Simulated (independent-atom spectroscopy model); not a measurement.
**ErSbO₄: ion backscattering**

Material: ErSbO₄, density 7.989 g/cm³ (from a DFT-relaxed cell). Calculated for a thin film: kinematic factor at the mean atomic weight, Rutherford cross section in the laboratory frame with L'Ecuyer screening, area = atoms × cross section. Energy loss, isotope splitting and nuclear resonances are left out, resolution is ideal, and atoms about as light as the ion give no peak.

Input settings:

```yaml
task: "rbs"
elements: ["Er", "Sb", "O"]
counts: [1, 1, 4]
density: 7.989   # g/cm^3
ion: "H"
ion_energy: 0.3   # MeV
scattering_angle: 120   # deg
```

Conditions: 0.3 MeV ¹H ions, scattering angle 120°.

| energy (keV) | assignment | relative intensity | kinematic factor | cross section (b/sr) |
| --- | --- | --- | --- | --- |
| 248.3 | O | 5.8 | 0.8277 | 1.63 |
| 292.6 | Sb | 57.1 | 0.9755 | 64.5 |
| 294.6 | Er | 100.0 | 0.9821 | 113 |

Q: How do the shares of the listed intensity compare with the atomic fractions?

A: Er: 61.4 % of the intensity, 16.7 % of the atoms; Sb: 35.1 % of the intensity, 16.7 % of the atoms; O: 3.5 % of the intensity, 66.7 % of the atoms. The Rutherford cross section grows roughly as Z².
